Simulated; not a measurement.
Formation energy of NiAs-type PaSb

The computed numbers are results of PBE, scalar-relativistic (collinear spin) in a plane-wave PAW code at 420 eV, Γ-centred 10×10×6 mesh, 0.05 eV Gaussian smearing; PAW files: the program's generated set soft_2.

This is a trial structure: such lanthanide and actinide compounds mostly take the rock-salt structure.

Symmetry: P6_3/mmc, No. 194, hexagonal system. The conventional cell has a = 4.383 Å, b = 4.383 Å, c = 7.284 Å, α = 90.00°, β = 90.00°, γ = 120.00°. Pa (site symmetry -3m) is surrounded by 6 Sb at 3.12 Å. Sb (site symmetry -6m2) is surrounded by 6 Pa at 3.12 Å. (Neighbours are counted to 15 % beyond the shortest distance.)

The elements were computed in their standard states with the same datasets, cutoff and functional (metals past bismuth relaxed, though not below 94.5 % of their measured volumes, the rest of the way estimated from pressure and bulk modulus). The compound's run is ferromagnetic, with site spin moments Pa 0.18 μB. Total energies depend on the potentials used, so only differences within one code and one set of settings carry meaning.

Energy of the relaxed cell (4 atoms, smearing extrapolated to zero): -40265.846 eV. Elements, in eV/atom: Pa -13647.811, Sb -6484.489.

Task: What is the formation energy?

Result: [-40265.846 − (2 × -13647.811 + 2 × -6484.489)] / 4 = -0.31 eV/atom, or -30 kJ per mole of atoms.

The value is for 0 K, without zero-point energy. A negative value shows stability against the elements alone, not against other compounds or structures.

Spin–orbit coupling, which matters for such heavy elements, is left out. The run wasn't fully tested for a lower electronic state. Site moments are of spin, integrated over atomic spheres.

Run time: the run behind this (4 atoms in its input, 3 SCF iterations) took 2.2 min of wall time on 2 threads of Intel Xeon Platinum 8488C (Sapphire Rapids). Launch command: `dft run input.yaml --threads 2 --pin off --max-ram 3072MiB --backend cpu --events-out ev --progress --plain --runs-dir out`. The host was shared with other jobs. The program was a development build.
